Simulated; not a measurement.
The relaxed structure here is a generated cell of Ta: the first start was made by placing the elements on the sites of a structure type, and the end was not matched to a known phase here, so it may be hypothetical. Known forms of Ta include space group No. 229.

A relaxed structure of Ta. These are PBEsol (plane waves to 420 eV, PAW, scalar-relativistic) values and carry that method's errors.

```cif
data_Ta2
_chemical_formula_sum 'Ta2'
_space_group_name_H-M_alt 'P 1'
_space_group_IT_number 1
_cell_length_a 2.86567
_cell_length_b 2.86567
_cell_length_c 5.09231
_cell_angle_alpha 90.000
_cell_angle_beta 90.000
_cell_angle_gamma 120.000
loop_
_space_group_symop_operation_xyz
  'x, y, z'
loop_
_atom_site_label
_atom_site_type_symbol
_atom_site_fract_x
_atom_site_fract_y
_atom_site_fract_z
_atom_site_occupancy
Ta1 Ta 0.33333 0.66667 0.25000 1
Ta2 Ta 0.66667 0.33333 0.75000 1
```

Q: Find the space group and the Wyckoff positions (tolerance 0.01 Å).

A: Space group P6₃/mmc (No. 194); a = 2.866 Å, b = 2.866 Å, c = 5.092 Å, α = 90.00°, β = 90.00°, γ = 120.00°

```tsv
atom	site	symmetry	x	y	z
Ta	2c	-6m2	0.3333	0.6667	0.2500
```

This is the hcp (Mg type).

Q: Give the shortest distances between elements (the closest pairs, up to four, under 3.6 Å).

A: Ta–Ta 2.87 Å.

Volume per atom: 18.11 Å³
Band gap: no gap (metallic)
Density of states at the Fermi level: about 1.2 states/eV/atom (0.05 eV Fermi–Dirac broadening, 19×19×9 k-mesh)

No spin polarisation in the result.

The run could not lose the symmetry of its start, so the end can be a saddle point.

All atoms sit on sites fixed by symmetry, so only the cell could relax.
